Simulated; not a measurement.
A starting guess for Mo₃Os:

```xyz
4
Lattice="3.8981 0.0000 0.0000 0.0000 3.8981 0.0000 0.0000 0.0000 3.8981" Properties=species:S:1:pos:R:3 pbc="T T T"
Mo     0.0000     1.9491     1.9491
Mo     1.9491     1.9491     0.0000
Mo     1.9491     0.0000     1.9491
Os     0.0000     0.0000     0.0000
```

**Question.** What pressure does r²SCAN (plane waves, PAW) find here?

**Answer.** 10.7 GPa.

**Question.** Cell and atoms are relaxed under the start's symmetry. What changes?

**Answer.** The volume grows by 3.5 % and the energy changes by -17 meV/atom; space group Pm-3m. Structure at the end of this first relaxation, on a coarse k-mesh:
```xyz
4
Lattice="3.9426 0.0000 0.0000 0.0000 3.9426 0.0000 0.0000 0.0000 3.9426" Properties=species:S:1:pos:R:3 pbc="T T T"
Mo     0.0000     1.9713     1.9713
Mo     1.9713     1.9713     0.0000
Mo     1.9713     0.0000     1.9713
Os     0.0000     0.0000     0.0000
```

The cell is a constructed one: a structure type filled with these elements; neither database checked (COD, Materials Project) lists it. COD files the formula under space group No. 223. Its standing as an ambient phase is unchecked. The cell was relaxed with r²SCAN under the symmetry of its start; whether a distortion lowers the energy is not shown. No spin polarisation was allowed. Spin–orbit coupling is left out wherever it is not named.

Potentials: the earlier of the program's two PAW sets. The files were generated under PBE; for other functionals the program regenerates the frozen cores, and for LDA and PBEsol the local potential too.
